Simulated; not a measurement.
**Sc started on a Zn site and Sc started on a Zn site, 5.36 Å apart on the ideal sites in zincblende ZnS, 64 atoms, charge 0**

The calculation used an electronic-structure code, DFT, PBEsol, PAW, plane waves.

Command:

```sh
dft run in.yaml --threads 4 --pin off --max-ram 61750MiB --runs-dir r --events-out ev --progress --plain --backend cuda --devices 0, --max-vram 37GiB
```

The input less its lattice and atoms:

```yaml
crystal:
  symmetry: { detect: false }
kpoints:
  mp_grid: { grid: [1, 1, 1], shift: [0.25, 0.25, 0.25] }
hamiltonian:
  xc: pbesol
scf:
  occupations: { method: fermi_dirac, width: 0.01 }
relax:
  f_tol: 0.03
  max_steps: 80
  escape_saddle: false
  adjacent_minimum: "off"
output:
  forces: true
  eigenvalues: true
  populations: true
```

Start:

```
Zn Sc S
1.0
    10.71254    0.00000    0.00000
     0.00000   10.71254    0.00000
     0.00000    0.00000   10.71254
Zn Sc S
30 2 32
Cartesian
  10.7001 10.6851 10.7077
  10.6912 10.7095 5.3711
  10.6923 5.3242 10.6930
  5.3593 0.0224 0.0042
  5.3512 10.7065 5.3729
  5.3300 5.3341 0.0003
  2.6692 2.7084 10.7087
  2.6492 2.6821 5.3809
  2.6830 8.0343 0.0235
  2.6439 8.0310 5.3591
  8.0703 2.6702 0.0289
  8.0543 2.6576 5.3487
  8.0233 8.0532 0.0004
  8.0662 8.0083 5.3379
  2.6560 0.0306 2.6961
  2.6858 10.6926 8.0306
  2.6623 5.3892 2.6870
  2.7049 5.3991 8.0159
  8.0390 10.7023 2.6898
  8.0170 0.0019 8.0344
  8.0740 5.3753 2.6711
  8.0322 5.3515 8.0304
  0.0100 2.6722 2.6786
  10.6688 2.6507 8.0450
  10.6809 8.0376 2.7289
  0.0134 8.0212 8.0474
  5.3414 2.7082 2.7033
  5.3656 2.6759 8.0342
  5.3663 8.0458 2.6690
  5.3503 8.0041 8.0389
  0.0039 5.3934 5.3419
  5.3733 5.3750 5.3770
  1.3321 1.3192 1.3159
  1.3544 1.3207 6.7157
  1.3012 6.7007 1.3760
  1.3590 6.7246 6.7170
  6.6826 1.3449 1.3151
  6.6955 1.3171 6.6728
  6.7342 6.7114 1.3460
  6.6648 6.7060 6.6971
  3.9857 4.0314 1.3294
  4.0450 4.0096 6.6689
  3.9978 9.3938 1.3290
  4.0395 9.3721 6.7344
  9.3684 4.0224 1.3324
  9.3667 4.0146 6.7087
  9.4011 9.3897 1.3341
  9.3834 9.3741 6.6875
  4.0577 1.3386 4.0454
  4.0475 1.3261 9.3879
  4.0000 6.7134 3.9994
  4.0121 6.6682 9.3763
  9.3729 1.3418 4.0092
  9.3616 1.3614 9.3745
  9.3700 6.7203 4.0024
  9.3442 6.6752 9.3791
  1.3213 4.0279 4.0135
  1.3765 4.0161 9.3720
  1.3264 9.3631 4.0452
  1.3609 9.3767 9.4209
  6.6947 4.0313 4.0024
  6.7294 4.0442 9.3364
  6.6750 9.3859 3.9870
  6.7259 9.3525 9.3835
```

Steps:

```tsv
step	energy less the first (eV)	largest force component (eV/Å)
start	0.000	1.482
1	-0.918	0.458
2	-1.051	0.242
3	-1.097	0.188
4	-1.121	0.053
5	-1.124	0.039
6	-1.126	0.005
```

A structure on the way, about -1.10 eV from the start:

```xyz
64
Lattice="10.7125 0.0000 0.0000 0.0000 10.7125 0.0000 0.0000 0.0000 10.7125" Properties=species:S:1:pos:R:3 pbc="T T T"
Zn   10.6848   10.7117    0.0119
Zn    0.0036    0.0046    5.3743
Zn    0.0073    5.3657    0.0031
Zn    5.3283    0.0053   10.7115
Zn    5.3606    0.0066    5.3778
Zn    5.3636    5.3640    0.0025
Zn    2.6626    2.6713    0.0116
Zn    2.6954    2.6276    5.4197
Zn    2.6585    8.0415    0.0094
Zn    2.6421    8.0739    5.3317
Zn    8.0170    2.6764    0.0066
Zn    8.0522    2.6456    5.4233
Zn    8.0170    8.0455    0.0064
Zn    7.9959    8.0908    5.3320
Zn    2.6577   10.7116    2.6806
Zn    2.6643    0.0001    8.0525
Zn    2.6620    5.4003    2.6471
Zn    2.6849    5.3079    8.0867
Zn    8.0176    0.0048    2.6766
Zn    8.0189    0.0035    8.0496
Zn    8.0139    5.3972    2.6315
Zn    8.0403    5.3096    8.0723
Zn   10.6411    2.6120    2.6165
Zn   10.6804    2.6810    8.0440
Zn   10.6773    8.0177    2.7063
Zn   10.6632    8.1071    8.1114
Zn    5.2852    2.6065    2.6110
Zn    5.3248    2.6993    8.0264
Zn    5.3184    8.0376    2.6886
Zn    5.3063    8.1031    8.1093
Sc    0.3062    5.3885    5.2589
Sc    5.6671    5.3613    5.2739
S     1.3263    1.3179    1.3254
S     1.3182    1.3283    6.7298
S     1.3096    6.7195    1.3370
S     1.4363    6.8261    6.8563
S     6.6839    1.3170    1.3185
S     6.6769    1.3371    6.7264
S     6.6633    6.7252    1.3299
S     6.7923    6.8287    6.8476
S     4.0040    4.0345    1.3230
S     4.0277    4.0656    6.6600
S     3.9998    9.3803    1.3388
S     3.9981    9.3828    6.6926
S     9.3628    4.0333    1.3190
S     9.4040    4.0617    6.6673
S     9.3609    9.3666    1.3515
S     9.3558    9.3866    6.6962
S     4.0081    1.3098    4.0331
S     4.0049    1.3495    9.3716
S     3.9800    6.7016    4.0339
S     4.0036    6.6926    9.3962
S     9.3615    1.3157    4.0372
S     9.3575    1.3364    9.3847
S     9.3123    6.6976    4.0365
S     9.3583    6.6914    9.3919
S     1.4844    3.8206    3.8458
S     1.3161    3.9956    9.3950
S     1.3031    9.3905    4.0038
S     1.3306    9.4003    9.4078
S     6.8403    3.8171    3.8364
S     6.6734    4.0006    9.3887
S     6.6577    9.4003    3.9988
S     6.6860    9.4008    9.4015
```

End:

```
Zn Sc S
1.0
    10.71254    0.00000    0.00000
     0.00000   10.71254    0.00000
     0.00000    0.00000   10.71254
Zn Sc S
30 2 32
Direct
  0.99801 0.00028 0.00026
  0.00042 0.00007 0.50095
  0.00040 0.50096 0.00029
  0.49802 0.00020 0.00030
  0.50039 0.00006 0.50093
  0.50037 0.50099 0.00028
  0.24887 0.24967 0.00113
  0.24941 0.24486 0.50547
  0.24858 0.75161 0.99966
  0.24881 0.75460 0.49627
  0.74889 0.24967 0.00111
  0.74932 0.24479 0.50550
  0.74857 0.75162 0.99965
  0.74886 0.75463 0.49630
  0.24887 0.00107 0.24966
  0.24857 0.99963 0.75169
  0.24934 0.50557 0.24528
  0.24879 0.49637 0.75485
  0.74885 0.00106 0.24966
  0.74859 0.99961 0.75170
  0.74935 0.50557 0.24522
  0.74873 0.49642 0.75489
  0.99496 0.24493 0.24493
  0.99788 0.25062 0.75078
  0.99787 0.75085 0.25051
  0.99457 0.75545 0.75545
  0.49497 0.24496 0.24485
  0.49786 0.25053 0.75088
  0.49788 0.75077 0.25060
  0.49455 0.75548 0.75538
  0.02457 0.49792 0.49829
  0.52470 0.49783 0.49824
  0.12400 0.12327 0.12330
  0.12255 0.12313 0.62822
  0.12262 0.62822 0.12325
  0.13470 0.63801 0.63806
  0.62401 0.12326 0.12327
  0.62251 0.12308 0.62826
  0.62262 0.62821 0.12324
  0.63472 0.63803 0.63803
  0.37451 0.37633 0.12344
  0.37272 0.37571 0.62553
  0.37356 0.87552 0.12498
  0.37346 0.87652 0.62460
  0.87455 0.37630 0.12344
  0.87262 0.37572 0.62551
  0.87352 0.87557 0.12491
  0.87353 0.87652 0.62466
  0.37466 0.12331 0.37624
  0.37354 0.12490 0.87563
  0.37305 0.62533 0.37597
  0.37359 0.62466 0.87656
  0.87463 0.12328 0.37629
  0.87356 0.12496 0.87555
  0.87303 0.62538 0.37590
  0.87359 0.62463 0.87660
  0.13813 0.36004 0.36017
  0.12275 0.37313 0.87730
  0.12283 0.87718 0.37309
  0.12355 0.87674 0.87681
  0.63820 0.35999 0.36009
  0.62274 0.37311 0.87733
  0.62284 0.87717 0.37313
  0.62354 0.87673 0.87678
```

The run converged.

Time: 14 s of wall time on one NVIDIA H100 with 4 processor threads, on a host shared with other runs; peak host memory 1.4 GiB.

(1) How much energy did the relaxation gain, and which atom moved most?

The run had no spin, and a state with a moment may lie lower. The one k point has no symmetry partners, which can distort the end along one axis.

Answers

(1) 1.13 eV in 6 steps, from a start with small random displacements; atom 57 (S) moved 0.28 Å, the median atom 0.05 Å (drift of the whole cell removed).
